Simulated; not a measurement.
WAs4Si2:
```xyz
7
Lattice="3.6234 0.0000 0.0000 -1.8117 3.1380 0.0000 0.0000 0.0000 46.0000" Properties=species:S:1:pos:R:3 pbc="T T F"
As     0.0000     2.0920    18.0408
Si     1.8117     1.0460    19.1519
As     1.8117     1.0460    21.5088
W      0.0000     0.0000    23.0000
As     1.8117     1.0460    24.4912
Si     1.8117     1.0460    26.8481
As     0.0000     2.0920    27.9592
```
Free-standing layer in the xy plane with vacuum along z and no interaction between images.

Relaxed with PBE. Special points in fractions of this cell's reciprocal vectors: Γ (0.000, 0.000, 0.000); M (0.500, 0.000, 0.000); K (0.333, 0.333, 0.000).

Task: List the band energies nearest the valence-band maximum at these points for DFT-PBE with PAW potentials.

Result: In eV from the valence-band maximum; about four levels below and three above (degenerate sets whole), none deeper than 8.9 eV; points with the same levels are listed once.

```csv
k,below,above
Γ,-0.93 -0.93 -0.87 -0.87 -0.30,2.13 2.14 2.58 2.58
M,-2.37 -1.50 -1.07 -0.92,1.19 1.31 1.38 1.38
K,-2.16 -2.06 -1.98 0.00,0.49 0.98 2.04
```

Space group P-6m2 (MA2Z4 (prismatic core, outer Z over the empty site)-type). The layer was typed in or built on a layer type; whether it exists free-standing was not checked. The PBE relaxation kept the symmetry of its start; its stability against distortions is not shown here. No spin polarisation was allowed. Scalar-relativistic: spin–orbit coupling is off unless named, which matters more the heavier the elements.

Potentials: the later of the program's two PAW sets.
